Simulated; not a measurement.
The relaxed structure here is a generated cell of Au: the first start was made by placing the elements on the sites of a structure type, and the end was not matched to a known phase here, so it may be hypothetical. Known forms of Au include space group No. 225.

One stationary structure of Au. Method: r2SCAN (plane waves to 500 eV, PAW, scalar-relativistic).

```
CELL_PARAMETERS angstrom
      5.25762     0.00000     0.00000
      0.00000     5.25762     0.00000
      0.00000     0.00000     5.25762
ATOMIC_POSITIONS crystal
  Au 0.25000 0.00000 0.50000
  Au 0.75000 0.00000 0.50000
  Au 0.00000 0.50000 0.25000
  Au 0.00000 0.50000 0.75000
  Au 0.50000 0.25000 0.00000
  Au 0.50000 0.75000 0.00000
  Au 0.00000 0.00000 0.00000
  Au 0.50000 0.50000 0.50000
```

Task: Find the space group and the Wyckoff positions (tolerance 0.01 Å).

Result: Space group Pm-3n (No. 223); a = b = c = 5.2576 Å, α = β = γ = 90.00°

```tsv
atom	site	symmetry	x	y	z
Au	6c	-4m.2	0.0000	0.5000	0.2500
Au	2a	m-3.	0.0000	0.0000	0.0000
```

Task: Give the shortest distances between elements (the closest pairs, up to four, under 3.6 Å).

Result: Au–Au 2.63 Å.

```yaml
volume_per_atom: 18.17 Å³
band_gap: zero (metallic)
Density of states at the Fermi level: about 0.24 states/eV/atom (0.05 eV Fermi–Dirac broadening, 9×9×9 k-mesh)
```

No spin polarisation in the result.

The run could not lose the symmetry of its start: the end is stationary, and may be a saddle point rather than a minimum.

All atoms sit on sites fixed by symmetry, so only the cell could relax.
